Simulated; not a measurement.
In r²SCAN (plane waves, PAW), Ta2Si in the tetragonal phase (I4/mcm; Ta on 8h, Si on 4a) relaxes to a = 6.169 Å, c = 5.051 Å. Its formation energy from the elements is -0.61 eV/atom, with no fitted shifts.

Electronic character: metallic (no gap).

The workflow started from a Materials Project entry (that database holds measured and hypothetical structures alike); the Crystallography Open Database copy checked does not list it. Whether it is the stable phase at ambient conditions was not checked. Symmetry was held in the r²SCAN relaxation; its stability against distortions is not shown here. No spin polarisation was allowed. The references are the lowest solids computed at this level, not always the standard phases. Scalar-relativistic: spin–orbit coupling is off unless named, which matters more the heavier the elements.

Potentials: the earlier of the program's two PAW sets. The files were generated under PBE; for other functionals the program regenerates the frozen cores, and for LDA and PBEsol the local potential too.
